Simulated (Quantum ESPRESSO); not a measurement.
**Electric field gradients in KLuS$_{2}$**

```
CELL_PARAMETERS angstrom
      1.97165     1.13833     7.29738
     -1.97165     1.13833     7.29738
      0.00000    -2.27666     7.29738
ATOMIC_POSITIONS crystal
  K  0.00000 0.00000 0.00000
  Lu 0.50000 0.50000 0.50000
  S  0.76704 0.76704 0.76704
  S  0.23296 0.23296 0.23296
```
The geometry is a computed Materials Project entry, not a measured one. It is KLuS2 in R-3m; whether this form has been observed was not checked. Stability against distortions was not tested. Forces on the atoms reach 0.28 eV/Å at this level. The run has no spin polarisation.

Principal values are ordered |Vxx| ≤ |Vyy| ≤ |Vzz|, η = (Vxx − Vyy)/Vzz, and C_Q = eQVzz/h is given by its size. Cores are frozen. Against all-electron runs on small test molecules, this scheme's |Vzz| missed by +10 % on K, −3 % on S. Lu had no test against all-electron runs. Spin–orbit coupling is left out, a limit on Lu.

Quadrupole moments taken as inputs (sizes, barn, from the tables of PySCF and pymatgen): ³⁹K 0.0585, ¹⁷⁵Lu 3.49, ³³S 0.0678.

Q: What do the calculations give at each independent site (field gradients by a PBE PAW density (pw.x of a modified build of Quantum ESPRESSO, JTH datasets) with the all-electron reconstruction of Petrilli and co-workers, 22.5 Ha, k-mesh 7×7×7 through Γ)?

A: 
```csv
site,site symmetry,Vzz (10²¹ V/m²),η_Q,∣C_Q∣ (MHz)
K (atom 1),-3m,-2.18,0.00,3.08 (³⁹K)
Lu (atom 2),-3m,3.57,0.00,302 (¹⁷⁵Lu)
"S (atoms 3, 4)",3m,-0.30,0.00,0.49 (³³S)
```
